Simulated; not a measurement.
In₂Pt (fluorite or antifluorite type, Fm-3m) is relaxed with plane-wave PAW PBE. What lattice parameters of the conventional cell result?

a = 6.478 Å.

The first step of the workflow began from a Materials Project structure, measured or hypothetical; the Crystallography Open Database files this formula in space group No. 225, but the cells were not matched. Whether it is the stable phase at ambient conditions was not checked. The cell was relaxed with PBE under the symmetry of its start; its stability against distortions is not shown here. No spin polarisation was allowed. Spin–orbit coupling is left out wherever it is not named.

Potentials: the earlier of the program's two PAW sets.
